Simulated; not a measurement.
Sn (diamond), relaxed and computed with several functionals (plane waves, PAW).

| functional | a (Å) | B₀ by P(V) fit (GPa) |
|---|---|---|
| LDA | 6.474 | 44.6 |
| PBEsol | 6.541 | 41.3 |
| r²SCAN | 6.568 | 42.7 |
| PBE | 6.656 | 35.5 |

Not the usual ambient phase: Sn, diamond. All cells were relaxed under the symmetry of their starts (and spin orders); stability against distortions was not tested throughout. Spin–orbit coupling is left out wherever it is not named.

Potentials: the earlier of the program's two PAW sets. The files were generated under PBE; for other functionals the program regenerates the frozen cores, and for LDA and PBEsol the local potential too.

The program is a plane-wave DFT code.
